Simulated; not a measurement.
CuRhO2 in space group R-3m (No. 166; Rh on 3b, Cu on 3a, O on 6c) under volume change, the unnamed program at the PBE level (PAW), shape and atoms relaxed at each volume.

| V (Å³/atom) | E − E(relaxed) (meV/atom) | P (GPa) |
|---|---|---|
| 10.958 | 54.6 | 17.32 |
| 11.319 | 23.1 | 10.75 |
| 11.681 | (withheld) | (withheld) |
| 12.042 | 0.0 | 0.01 |
| 12.403 | 5.0 | -4.30 |
| 12.765 | (withheld) | (withheld) |
| 13.126 | 40.7 | -11.17 |

**Question.** Some entries are withheld; supply them.

**Answer.** 
- 12.765, E − E(relaxed) (meV/atom): 18.9
- 12.765, P (GPa): -8.01
- 11.681, E − E(relaxed) (meV/atom): 5.5
- 11.681, P (GPa): 5.00

**Question.** What does a third-order Birch–Murnaghan fit give for V₀, B₀ and B′?

**Answer.** V₀ = 12.04 Å³/atom, B₀ = 153 GPa, B′ = 3.8.

The workflow started from an entry of the Crystallography Open Database (COD). Its standing as an ambient phase is unchecked. The PBE relaxation kept the symmetry of its start; its stability against distortions is not shown here. No spin polarisation was allowed. No Hubbard U is applied.

Potentials: the later of the program's two PAW sets.
